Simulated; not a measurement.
Input:

Input:
```yaml
crystal:
  lattice:
    - [3.803960494, 0.0, 0.0]
    - [-1.901980247, 3.2943264228, 0.0]
    - [0.0, 0.0, 26.0]
  periodic: [true, true, false]
  atoms:
    - { symbol: Cu, position: [0.3333333333, 0.6666666667, 0.5] }
    - { symbol: Cu, position: [0.6666666667, 0.3333333333, 0.5] }
kpoints:
  mp_grid: { grid: [18, 18, 1] }
basis: { xc_grid: 2 }
hamiltonian:
  xc: pbe
  pseudopotentials: { kind: paw }
scf:
  occupations: { method: gaussian, width: 0.1 }
relax:
  f_tol: 0.005
  max_steps: 150
output:
  eigenvalues: true
  stress: true
  write_potential: true
  volumetric_format: []
```

Output (shortened):

```
WARN output.stress: scf.convergence.dr2_threshold = 1e-7 eV (the SCF's general default) is looser than the 2e-10 eV advised for a printed stress (1e-10 eV for …
Pseudopotential: Cu, paw, valence charge 19
Functional definition: PBE
Crystal: 2 atoms, lattice volume = 325.819 Å³
Basis set: ecut = 420 eV, 6375 PW (Γ), exchange–correlation on 54×54×360 points (8 copies of the dense FFT grid, shifted against one another)
Bands: 23, of which v1, the nominal top of the filled ones, is band 19 counted from 1 (18 counted from 0)
Symmetry: 24 space group operations
Space group: P6/mmm (ITA 191), of the structure as read, at distance tolerance 6.9e-5 Å
k-points: 37 of 324
SCF iter   1: F=—  HF=-13247.398365 eV  |F-HF|=—  |Δ(HF+E_count)|=         —  Δρ=1.33e-3  dr2=5.61e-3  ethr=1.77e-3  ⟨swp⟩=9.4  Hψ=4771  notcnv=0
preconditioner: auto → LDOS
SCF iter   2: F=—  HF=-13247.414334 eV  |F-HF|=—  |Δ(HF+E_count)|=   1.60e-2  Δρ=5.28e-3  dr2=5.35e-2  ethr=1.48e-5  ⟨swp⟩=3.1  Hψ=2392  notcnv=0
SCF iter   3: F=—  HF=-13247.405466 eV  |F-HF|=—  |Δ(HF+E_count)|=   8.87e-3  Δρ=1.17e-3  dr2=2.38e-3  ethr=1.48e-5  ⟨swp⟩=2.4  Hψ=1730  notcnv=0
SCF iter   4: F=—  HF=-13247.404867 eV  |F-HF|=—  |Δ(HF+E_count)|=   5.99e-4  Δρ=2.40e-4  dr2=1.14e-4  ethr=6.26e-6  ⟨swp⟩=2.8  Hψ=1601  notcnv=0
SCF iter   5: F=—  HF=-13247.404847 eV  |F-HF|=—  |Δ(HF+E_count)|=   2.06e-5  Δρ=2.14e-5  dr2=8.36e-7  ethr=2.99e-7  ⟨swp⟩=2.8  Hψ=1510  notcnv=0
SCF iter   6: F=—  HF=-13247.404859 eV  |F-HF|=—  |Δ(HF+E_count)|=   1.24e-5  Δρ=1.73e-6  dr2=7.64e-9  ethr=2.63e-10  ⟨swp⟩=18.3  Hψ=8349  notcnv=0
iter 7 did not close the SCF: its close was put off until two iterations running show no level that it waits for move by more than its bar …
SCF iter   7: F=-13247.404859 eV  HF=-13247.404859 eV  |F-HF|=1.24e-9  |Δ(HF+E_count)|=   2.98e-8  Δρ=3.40e-7  dr2=1.49e-10  ethr=2.01e-11  ⟨swp⟩=8.9  Hψ=5810  notcnv=0
SCF iter   8: F=-13247.404859 eV  HF=-13247.404859 eV  |F-HF|=9.46e-11  |Δ(HF+E_count)|=   1.24e-9  Δρ=5.14e-8  dr2=3.48e-12  ethr=1.00e-12  ⟨swp⟩=6.3  Hψ=4908  notcnv=0
SCF 1 converged in 8 iterations: F = -13247.404859 eV  dr2 = 3.48e-12
relax step   1: F+E_penalty+E_count = -13247.40485920 eV  Δ(F+E_penalty+E_count) = +0.000e0 eV  max|allowed force component| = 2.683e-16 eV/Å  Δτ_max = 0.0000 Å  (8 SCF iters, accepted)
WARN: The output density's exchange-correlation potential varies sharply where the density is thin …
the relaxation is at rest under the 24 symmetry operations that the run kept from its start: a minimum is not shown …
SCF converged after 8 iterations
Free energy (F): -13247.404859 eV
Harris-Foulkes:  -13247.404859 eV  (|F-HF|=9.46e-11)
Internal energy: -13247.402460 eV  (E = F + TS)
E sigma→0 (E₀):  -13247.403660 eV
Entropy (-TS):   -0.002399 eV (-1.200 meV/atom)
Fermi energy:    -4.863402 eV
--- Per-component energies (eV) ---
  E_band       = -1510.783151
  E_kinetic    = 600.684562
  E_local      = -72534.820495  (includes V_loc(G=0)·N_el)
  E_nonlocal   = 788.970493
  E_hartree    = 35389.825612
  E_xc         = -175.254913
  E_vxc        = -225.703861  (∫ρ·V_xc dr)
  E_paw        = -3334.304507  (= ΣΔE_a)
  E_vpaw       = -919.565774  (= ΣTr[D̂ρ^β])
  E_aug_tail   = 0.000560  (compensation charges beyond the density's cutoff)
  E_ewald      = 26017.496229
  E_smearing   = -0.002399  (= −TS)
  E_closure    =  0.000000  (closes the sum)
  Σ components = -13247.404859   (vs F -13247.404859, Δ=0.00e0)
  [band-id]    e_kinetic+e_local+e_nonlocal+2·e_hartree+e_vxc+e_vpaw+e_augmentation_tail = -1510.783292   (vs E_band -1510.783151, Δ=-1.41e-4)
--- Forces (eV/Å), atoms counted from 1 ---
  atom   1  Cu     0.00000000     0.00000000     0.00000000
  atom   2  Cu     0.00000000     0.00000000     0.00000000
  max |Σ_I F_I| component: 1.85e-17 eV/Å
--- 2D stress c σ (N/m, compression-positive) ---
        2.751961       0.000000       0.000000
        0.000000       2.751961       0.000000
        0.000000       0.000000       0.000000
  P = ½ c Tr σ = 2.7520 N/m
--- Band table (eV; the first three rows and the last of 37) ---
  k-point 0: bands = ["-116.7392", "-116.6843", "-74.3328", "-74.3328", "-74.1333", "-74.1333", "-73.8649", "-73.8208", "-9.9958", "-7.4913", "-7.4913", "-7.2805", "-7.2805", "-7.2204", "-7.2204", "-7.0764", "-6.1180", "-6.1180", "-6.0267", "-3.7571", …
  k-point 1: bands = ["-116.7388", "-116.6847", "-74.3333", "-74.3316", "-74.1345", "-74.1329", "-73.8646", "-73.8211", "-9.9536", "-7.5562", "-7.5549", "-7.2878", "-7.2799", "-7.1779", "-7.1399", "-7.0523", "-6.1413", "-6.1113", "-6.0308", "-3.6917", …
  k-point 2: bands = ["-116.7377", "-116.6858", "-74.3346", "-74.3282", "-74.1380", "-74.1315", "-73.8637", "-73.8220", "-9.8285", "-7.6850", "-7.6635", "-7.3083", "-7.2789", "-7.1170", "-6.9814", "-6.9775", "-6.2024", "-6.0925", "-6.0428", "-3.5034", …
  k-point 36: bands = ["-116.7117", "-116.7117", "-74.3545", "-74.2334", "-74.2334", "-74.1117", "-73.8428", "-73.8428", "-8.6008", "-7.9342", "-7.9342", "-7.6704", "-6.8949", "-6.8949", "-6.4032", "-6.4032", "-5.8534", "-5.4633", "-4.6107", "-4.6107", …
  ° read free of the cell's end (the report's vacuum.weakly_bound_levels)
--- Relaxed structure (1 steps of the walk, 1 accepted, 0 SCFs on fresh bases) ---
  F+E_penalty+E_count = -13247.40485920 eV   max|allowed force component| = 2.683e-16 eV/Å
  cell:  # Å, volume = 325.8187 Å³
    - [3.803960494002077, 0.0, 0.0]
    - [-1.9019802470010385, 3.2943264227982016, 0.0]
    - [0.0, 0.0, 26.0]
  atoms:
    - { symbol: Cu, position: [0.3333333333333333, 0.6666666666666666, 0.49999999999999994] }
    - { symbol: Cu, position: [0.6666666666666666, 0.3333333333333333, 0.49999999999999994] }
```

Cost: around 29 core-seconds (rough) on shared cores.

This run is a variant of the relaxed cell: strain -4 % along x, -4 % along y, atoms relaxed.

The layer was typed in or built on a layer type; whether it exists free-standing was not checked. It is a hypothetical flat honeycomb of copper, held flat by the symmetry kept: the unstrained flat layer has an imaginary out-of-plane (buckling) mode at Γ, at about 69i cm⁻¹, so it is a saddle and not a minimum. The strained cell keeps its size and symmetry.

Potentials: the later of the program's two PAW sets.

The program is a plane-wave DFT code.
